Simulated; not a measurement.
A run. Input:

Input:
```yaml
crystal:
  lattice:
    - [0.0, 2.7558807629, 2.7558807629]
    - [2.7558807629, 0.0, 2.7558807629]
    - [2.7558807629, 2.7558807629, 0.0]
  atoms:
    - { symbol: Ca, position: [0.0, 0.0, 0.0] }
    - { symbol: F, position: [0.75, 0.75, 0.75] }
    - { symbol: F, position: [0.25, 0.25, 0.25] }
kpoints:
  mp_grid: { grid: [9, 9, 9] }
basis: { xc_grid: 2 }
hamiltonian:
  xc: pbe
  pseudopotentials: { kind: paw }
scf:
  occupations: { method: gaussian, width: 0.01 }
relax:
  f_tol: 0.01
  max_steps: 60
  cell: { stress_tol: 0.015 }
output: { eigenvalues: true }
```

Output (shortened):

```
Pseudopotential: Ca, paw, valence charge 10
Pseudopotential: F, paw, valence charge 7
Functional definition: PBE
Crystal: 3 atoms, lattice volume = 41.861 Å³
Basis set: ecut = 420 eV, 869 PW (Γ), exchange–correlation on 54×54×54 points (8 copies of the dense FFT grid, shifted against one another)
Bands: 16, of which v1, the nominal top of the filled ones, is band 12 counted from 1 (11 counted from 0)
Symmetry: 48 space group operations
Space group: Fm-3m (ITA 225), of the structure as read, at distance tolerance 3.5e-5 Å
k-points: 35 of 729
SCF iter   1: F=—  HF=-3439.810819 eV  |F-HF|=—  |Δ(HF+E_count)|=         —  Δρ=7.32e-4  dr2=1.29e-4  ethr=1.77e-3  ⟨swp⟩=7.0  Hψ=3527  notcnv=0
preconditioner: auto → none
SCF iter   2: F=—  HF=-3439.811126 eV  |F-HF|=—  |Δ(HF+E_count)|=   3.07e-4  Δρ=1.03e-3  dr2=3.32e-4  ethr=5.36e-7  ⟨swp⟩=2.5  Hψ=1437  notcnv=0
SCF iter   3: F=—  HF=-3439.811071 eV  |F-HF|=—  |Δ(HF+E_count)|=   5.47e-5  Δρ=4.06e-4  dr2=5.73e-5  ethr=5.36e-7  ⟨swp⟩=2.0  Hψ=870  notcnv=0
SCF iter   4: F=—  HF=-3439.810787 eV  |F-HF|=—  |Δ(HF+E_count)|=   2.85e-4  Δρ=6.09e-5  dr2=7.32e-7  ethr=2.39e-7  ⟨swp⟩=2.0  Hψ=1015  notcnv=0
SCF iter   5: F=—  HF=-3439.810790 eV  |F-HF|=—  |Δ(HF+E_count)|=   3.02e-6  Δρ=2.25e-5  dr2=1.37e-7  ethr=3.05e-9  ⟨swp⟩=2.0  Hψ=980  notcnv=0
SCF iter   6: F=-3439.810790 eV  HF=-3439.810790 eV  |F-HF|=2.65e-8  |Δ(HF+E_count)|=   7.12e-9  Δρ=1.02e-5  dr2=3.38e-8  ethr=4.17e-10  ⟨swp⟩=4.7  Hψ=2092  notcnv=0
SCF 1 converged in 6 iterations: F = -3439.810790 eV  dr2 = 3.38e-8
relax step   1: F+E_penalty+E_count = -3439.81078958 eV  Δ(F+E_penalty+E_count) = +0.000e0 eV  max|allowed force component| = 6.168e-18 eV/Å  Δτ_max = 0.0000 Å  P = -0.033 GPa  Ω = 41.861 Å³  (6 SCF iters, dr2 threshold 1.00e-7 eV, accepted)
Crystal: 3 atoms, lattice volume = 41.846 Å³
iter 1 solved again at ethr=1.99e-9 eV; its pass at ethr=3.10e-3 eV (dr2=4.78e-7 eV) is discarded
SCF iter   1: F=—  HF=-3439.811161 eV  |F-HF|=—  |Δ(HF+E_count)|=         —  Δρ=2.90e-5  dr2=4.58e-7  ethr=1.99e-9  ⟨swp⟩=2.0  Hψ=3318  notcnv=0
preconditioner: auto → none
SCF iter   2: F=—  HF=-3439.810843 eV  |F-HF|=—  |Δ(HF+E_count)|=   3.18e-4  Δρ=2.12e-5  dr2=9.24e-8  ethr=1.91e-9  ⟨swp⟩=2.0  Hψ=980  notcnv=0
SCF iter   3: F=—  HF=-3439.810843 eV  |F-HF|=—  |Δ(HF+E_count)|=   2.26e-9  Δρ=7.14e-6  dr2=1.67e-8  ethr=3.85e-10  ⟨swp⟩=2.0  Hψ=896  notcnv=0
SCF iter   4: F=—  HF=-3439.810843 eV  |F-HF|=—  |Δ(HF+E_count)|=   3.50e-9  Δρ=3.32e-6  dr2=2.96e-9  ethr=6.94e-11  ⟨swp⟩=2.0  Hψ=762  notcnv=0
SCF iter   5: F=-3439.810843 eV  HF=-3439.810843 eV  |F-HF|=6.78e-11  |Δ(HF+E_count)|=  9.82e-10  Δρ=6.18e-7  dr2=1.54e-10  ethr=1.13e-11  ⟨swp⟩=4.0  Hψ=1636  notcnv=0
SCF 2 converged in 5 iterations: F = -3439.810843 eV  dr2 = 1.54e-10
relax step   2: F+E_penalty+E_count = -3439.81084341 eV  Δ(F+E_penalty+E_count) = -5.383e-5 eV  max|allowed force component| = 3.739e-17 eV/Å  Δτ_max = 0.0000 Å  P = -0.002 GPa  Ω = 41.846 Å³  energy of the carried Pulay correction = +5.220e-5 eV  (5 SCF …
Crystal: 3 atoms, lattice volume = 41.846 Å³
iter 1 solved again at ethr=7.93e-7 eV; its pass at ethr=3.10e-3 eV (dr2=1.90e-4 eV) is discarded
SCF iter   1: F=—  HF=-3439.811163 eV  |F-HF|=—  |Δ(HF+E_count)|=         —  Δρ=1.29e-5  dr2=2.31e-8  ethr=7.93e-7  ⟨swp⟩=2.2  Hψ=4819  notcnv=0
preconditioner: auto → none
SCF iter   2: F=—  HF=-3439.810843 eV  |F-HF|=—  |Δ(HF+E_count)|=   3.19e-4  Δρ=9.10e-6  dr2=1.66e-8  ethr=9.64e-11  ⟨swp⟩=3.0  Hψ=1319  notcnv=0
SCF iter   3: F=—  HF=-3439.810843 eV  |F-HF|=—  |Δ(HF+E_count)|=   1.16e-9  Δρ=4.72e-6  dr2=3.39e-9  ethr=6.93e-11  ⟨swp⟩=3.0  Hψ=1025  notcnv=0
SCF iter   4: F=—  HF=-3439.810843 eV  |F-HF|=—  |Δ(HF+E_count)|=   1.77e-9  Δρ=3.43e-6  dr2=1.67e-9  ethr=1.41e-11  ⟨swp⟩=1.0  Hψ=560  notcnv=0
SCF iter   5: F=—  HF=-3439.810843 eV  |F-HF|=—  |Δ(HF+E_count)|=   1.72e-9  Δρ=1.86e-6  dr2=4.66e-10  ethr=6.97e-12  ⟨swp⟩=2.0  Hψ=888  notcnv=0
SCF iter   6: F=—  HF=-3439.810843 eV  |F-HF|=—  |Δ(HF+E_count)|=  6.28e-10  Δρ=9.09e-7  dr2=1.12e-10  ethr=1.94e-12  ⟨swp⟩=2.0  Hψ=936  notcnv=0
SCF iter   7: F=—  HF=-3439.810843 eV  |F-HF|=—  |Δ(HF+E_count)|=  1.25e-10  Δρ=5.53e-7  dr2=4.15e-11  ethr=1.00e-12  ⟨swp⟩=1.0  Hψ=560  notcnv=0
SCF iter   8: F=—  HF=-3439.810843 eV  |F-HF|=—  |Δ(HF+E_count)|=  6.00e-11  Δρ=2.29e-7  dr2=7.15e-12  ethr=1.00e-12  ⟨swp⟩=1.0  Hψ=560  notcnv=0
SCF iter   9: F=-3439.810843 eV  HF=-3439.810843 eV  |F-HF|=4.55e-13  |Δ(HF+E_count)|=  1.14e-11  Δρ=7.69e-8  dr2=8.01e-13  ethr=1.00e-12  ⟨swp⟩=4.7  Hψ=2031  notcnv=0
SCF 3 converged in 9 iterations: F = -3439.810843 eV  dr2 = 8.01e-13
relax step   3: F+E_penalty+E_count = -3439.81084341 eV  Δ(F+E_penalty+E_count) = -3.365e-11 eV  max|allowed force component| = 3.893e-17 eV/Å  Δτ_max = 0.0000 Å  P = -0.004 GPa  Ω = 41.846 Å³  stress off target by 4.33e-3 GPa  SCF on the basis re-selected at …
basis re-selected at this cell: Δ(F+E_penalty+E_count) = -3.365e-11 eV, ΔP = -0.002 GPa vs the last step
the relaxation is at rest under the 48 symmetry operations that the run kept from its start: a minimum is not shown …
SCF converged after 9 iterations
Free energy (F): -3439.810843 eV
Harris-Foulkes:  -3439.810843 eV  (|F-HF|=4.55e-13)
Internal energy: -3439.810843 eV  (E = F + TS)
E sigma→0 (E₀):  -3439.810843 eV
Fermi energy:    6.633980 eV
--- Per-component energies (eV) ---
  E_band       = -192.994999
  E_kinetic    = 693.062767
  E_local      = -1810.476886  (includes V_loc(G=0)·N_el)
  E_nonlocal   = 210.006954
  E_hartree    = 644.704781
  E_xc         = -298.817986
  E_vxc        = -378.286456  (∫ρ·V_xc dr)
  E_paw        = -1259.457250  (= ΣΔE_a)
  E_vpaw       = -196.715029  (= ΣTr[D̂ρ^β])
  E_aug_tail   = 0.004084  (compensation charges beyond the density's cutoff)
  E_ewald      = -1618.837308
  E_smearing   =  0.000000  (= −TS)
  E_closure    = 0.000000  (closes the sum)
  Σ components = -3439.810843   (vs F -3439.810843, Δ=0.00e0)
  [band-id]    e_kinetic+e_local+e_nonlocal+2·e_hartree+e_vxc+e_vpaw+e_augmentation_tail = -192.995003   (vs E_band -192.994999, Δ=-4.10e-6)
--- Forces (eV/Å), atoms counted from 1 ---
  atom   1  Ca     0.00000000     0.00000000     0.00000000
  atom   2  F      0.00000000     0.00000000     0.00000000
  atom   3  F      0.00000000     0.00000000     0.00000000
  max |Σ_I F_I| component: 4.63e-18 eV/Å
--- Stress (GPa, compression-positive) ---
       -0.004326       0.000000       0.000000
        0.000000      -0.004326       0.000000
        0.000000       0.000000      -0.004326
  P = ⅓ Tr σ = -0.0043 GPa (-0.043 kbar)
--- Band table (eV; the first three rows and the last of 35) ---
  k-point 0: bands = ["-33.0925", "-16.7906", "-16.0629", "-14.0302", "-14.0302", "-14.0302", "1.0502", "1.0502", "1.0502", "2.8202", "2.8202", "2.8202", "10.2136", "12.1355", "12.1355", "14.0852"]
  k-point 1: bands = ["-33.0892", "-16.8215", "-16.0915", "-14.0345", "-14.0345", "-13.9778", "1.1038", "1.1038", "1.1458", "2.6800", "2.7659", "2.7659", "10.5291", "12.1593", "12.1593", "13.9696"]
  k-point 2: bands = ["-33.0808", "-16.8801", "-16.1859", "-14.0455", "-14.0455", "-13.8410", "1.2482", "1.2482", "1.3825", "2.3640", "2.6214", "2.6214", "11.2926", "12.2195", "12.2195", "13.7531"]
  k-point 34: bands = ["-33.0554", "-16.8409", "-16.6958", "-14.1191", "-13.7792", "-13.6574", "0.8929", "1.0550", "1.9409", "2.1632", "2.7956", "2.9401", "11.4446", "12.6711", "12.7932", "12.9445"]
--- Relaxed structure (2 steps of the walk, 2 accepted, 1 SCFs on fresh bases) ---
  F+E_penalty+E_count = -3439.81084341 eV   max|allowed force component| = 3.893e-17 eV/Å   (the final SCF, on the basis selected at the relaxed cell)
  cell:  # Å, volume = 41.8461 Å³
    - [0.0, 2.7555511956011296, 2.7555511956011296]
    - [2.7555511956011296, 0.0, 2.7555511956011296]
    - [2.7555511956011296, 2.7555511956011296, 0.0]
  atoms:
    - { symbol: Ca, position: [0.0, 0.0, 0.0] }
    - { symbol: F, position: [0.75, 0.75, 0.75] }
    - { symbol: F, position: [0.24999999999999997, 0.24999999999999997, 0.24999999999999997] }
```

Cost: very roughly 7 core-seconds on shared cores.

The PBE relaxation kept the symmetry of its start.

Potentials: the later of the program's two PAW sets.

The program is a plane-wave DFT code.
